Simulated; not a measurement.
Ta2SiB2:
```cif
data_B2SiTa2
_chemical_formula_sum 'Ta2 Si1 B2'
_space_group_name_H-M_alt 'P-6m2'
_space_group_IT_number 187
_space_group_name_Hall 'P -6 2'
_cell_length_a 3.13434
_cell_length_b 3.13434
_cell_length_c 6.91540
_cell_angle_alpha 90.000
_cell_angle_beta 90.000
_cell_angle_gamma 120.000
loop_
_atom_site_label
_atom_site_type_symbol
_atom_site_symmetry_multiplicity
_atom_site_Wyckoff_symbol
_atom_site_fract_x
_atom_site_fract_y
_atom_site_fract_z
_atom_site_occupancy
Ta1 Ta 2 h 0.33333 0.66667 0.27302 1
Si1 Si 1 a 0.00000 0.00000 0.00000 1
B1 B 1 b 0.00000 0.00000 0.50000 1
B2 B 1 f 0.66667 0.33333 0.50000 1
```

Relaxed at zero pressure with PBEsol in a plane-wave PAW code.

**Question.** The volume is lowered by 6 % and shape and atoms relax at that volume. What pressure results, and how do the axes share the change?

**Answer.** 17.6 GPa; a -2.2 %, b -2.2 %, c -1.8 %; the energy rises by 37 meV/atom.

**Question.** Give the new structure.

**Answer.** 
Space group P-6m2 (No. 187); a = 3.0660 Å, b = 3.0660 Å, c = 6.7935 Å, α = 90.00°, β = 90.00°, γ = 120.00°

```tsv
atom	site	symmetry	x	y	z
Ta	2h	3m.	0.3333	0.6667	0.2714
Si	1a	-6m2	0.0000	0.0000	0.0000
B	1b	-6m2	0.0000	0.0000	0.5000
B	1f	-6m2	0.6667	0.3333	0.5000
```

The phase is kept; no other phase was compared at this pressure.

The start of the workflow was typed in or built on a structure type; neither database checked (COD, Materials Project) lists it. Its standing as an ambient phase is unchecked. The PBEsol relaxation kept the symmetry of its start; its stability against distortions is not shown here. The run is not spin-polarised. Scalar-relativistic: spin–orbit coupling is off unless named, which matters more the heavier the elements.

Potentials: the earlier of the program's two PAW sets. The files were generated under PBE; for other functionals the program regenerates the frozen cores, and for LDA and PBEsol the local potential too.
